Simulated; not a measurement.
Data:

NbAg (rock salt, Fm-3m), a = b = c = 5.381 Å, α = β = γ = 90.00°; the cell used has 2 atoms.

This is the PBEsol-relaxed structure.

**Question.** All from the unnamed program at the PBEsol level (PAW), unless another level is named. Estimate the bulk modulus (Birch–Murnaghan fit).

**Answer.** 135 GPa.

**Question.** Give the highest zone-centre frequency.

**Answer.** 21.7 meV.

**Question.** And the elastic constants (relaxed ions, GPa)?

**Answer.** C11 = 292, C12 = 56.4, C44 = -12.4.

The start of the workflow was typed in or built on a structure type; neither database checked (COD, Materials Project) lists it. Its standing as an ambient phase is unchecked. The PBEsol relaxation kept the symmetry of its start. At this level the phase is mechanically unstable. The run is not spin-polarised. Its formation energy is positive at this level, so the cell may be metastable or incomplete. As this level gives no gap, shear constants depend on the k-mesh and smearing (Fermi–Dirac, 0.1 eV here).

Potentials: the earlier of the program's two PAW sets. The files were generated under PBE; for other functionals the program regenerates the frozen cores, and for LDA and PBEsol the local potential too.
